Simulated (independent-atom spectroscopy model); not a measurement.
Calculated: angle-resolved photoelectron peak ratio of a uniform film on a substrate, with effective attenuation lengths from TPP-2M inelastic mean free paths (nominal band gaps) corrected for elastic scattering by the single-scattering albedo, Dirac-Hartree-Slater cross sections, magic-angle geometry in the dipole approximation. Angles are from the surface normal. Film CaF₂ (2.86 g/cm³) on SiC (3.21 g/cm³), photon energy 1486.7 eV, peaks F 1s (film) and C 1s (substrate).

Attenuation lengths: 2.18 nm for the film peak in the film, 3.09 nm for the substrate peak in the film and 2.32 nm in the substrate.

Q: The model is R = R∞·[1 − exp(−d/(L_f cos θ))]/exp(−d/(L_s cos θ)), with L_f and L_s the lengths of the film and substrate peaks in the film, and R∞ = 3.840 the ratio of the two bulk signals. How thick is the film?

```
emission angle (°)  film/substrate ratio
                 0                 0.600
                10                 0.610
                20                 0.640
                30                 0.697
                40                 0.792
                45                 0.861
                50                 0.952
                55                  1.07
```

A: d = 0.33 nm. At normal emission 1 − exp(−d/L_f) = 0.141 and exp(−d/L_s) = 0.899, which gives R ≈ 0.600.
